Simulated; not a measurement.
As:
```yaml
crystal:
  lattice:
    - [1.89096, 1.09175, 3.36727]
    - [-1.89096, 1.09175, 3.36727]
    - [0.00000, -2.18349, 3.36727]
  atoms:
    - { symbol: As, position: [0.23018, 0.23018, 0.23018] }
    - { symbol: As, position: [0.76982, 0.76982, 0.76982] }
```

Relaxed with PBEsol. Special points in fractions of this cell's reciprocal vectors: Γ (0.000, 0.000, 0.000); T (0.500, 0.500, 0.500); H2 (0.763, 0.237, 0.500); H0 (0.500, -0.237, 0.237); L (0.500, 0.000, 0.000); S0 (0.368, -0.368, 0.000); S2 (0.632, 0.000, 0.368); F (0.500, 0.000, 0.500).

**Question.** List the band energies nearest the Fermi level at these points for the unnamed program at the PBEsol level (PAW).

**Answer.** In eV from the Fermi level; about four levels below and three above (degenerate sets whole), none deeper than 8.9 eV; points with the same levels are listed once.

```csv
k,below,above
Γ,-5.63 -2.44 -2.12 -2.12,2.04 3.07 3.07
T,-1.77 -1.77 -0.73,0.32 0.32 1.50
H2,-6.07 -5.78 -1.11,0.96 5.37 5.48
L,-2.63 -2.46 -0.39 -0.35,0.18 0.85 9.30
S0,-6.41 -3.76 -3.60,3.26 3.58 5.06
F,-6.41 -4.42 -4.35,1.48 5.66 6.67
```

Space group R-3m (A7 (α-As type)). Symmetry was held in the PBEsol relaxation. Spin–orbit coupling is left out wherever it is not named.

Potentials: the later of the program's two PAW sets.
